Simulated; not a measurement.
Relaxed hypothetical HfO$_{2}$ (CdI2 type):

```xyz
3
Lattice="3.2266 0.0000 0.0000 -1.6133 2.7943 0.0000 0.0000 0.0000 4.5562" Properties=species:S:1:pos:R:3 pbc="T T T"
Hf     0.0000     0.0000     0.0000
O      0.0000     1.8629     0.9606
O      1.6133     0.9314     3.5956
```

In each cell atom 1 (Hf, nearest neighbour O at 2.096 Å; its periodic images, 3.2 Å or more away, move with it) moves by s·(0.577, 0.577, 0.577) (along Cartesian [111]), the rest being held.

The numbers are results of r2SCAN+rVV10 (plane waves to 500 eV, PAW, scalar-relativistic), not measurements. k mesh 9×9×6 (Γ-centred), Fermi-Dirac smearing 0.05 eV. The energy includes the smearing's −TS. Left out: 4 of 11 points, with atoms too close for the PAW data. HfO2 is run without spin polarisation. HfO2 was placed on the CdI2 prototype; in this space group it isn't among the measured cells at hand, so it is a hypothetical phase, unless it forms under other conditions; the measured ambient cells at hand have space group No. 14 or 225. HfO2 was relaxed with its symmetry unable to fall. Spin-orbit coupling is left out, though Hf is heavy. ΔE is measured from the undisplaced structure.

```json
[
 {"s (Å)": "-0.378", "ΔE (meV/cell)": "972"},
 {"s (Å)": "-0.252", "ΔE (meV/cell)": "398"},
 {"s (Å)": "-0.126", "ΔE (meV/cell)": "94"},
 {"s (Å)": "0.000", "ΔE (meV/cell)": "0"},
 {"s (Å)": "0.126", "ΔE (meV/cell)": "94"},
 {"s (Å)": "0.252", "ΔE (meV/cell)": "398"},
 {"s (Å)": "0.378", "ΔE (meV/cell)": "972"}
]
```

**Question.** What force constant k = d²E/ds² at s = 0 does the table give?

**Answer.** 12 eV/Å². It is the second difference of the nearest points, corrected with the next pair.

**Question.** With k = 11.61 eV/Å² from the forces, is the well harmonic out to s = 0.378 Å?

**Answer.** ½ks² = 830 meV/cell against the computed 972 meV/cell, so the well is stiffer than harmonic there.

(A displaced cell: forces are minus the slopes of the energy, force constants its curvatures, and phonons follow from these.)
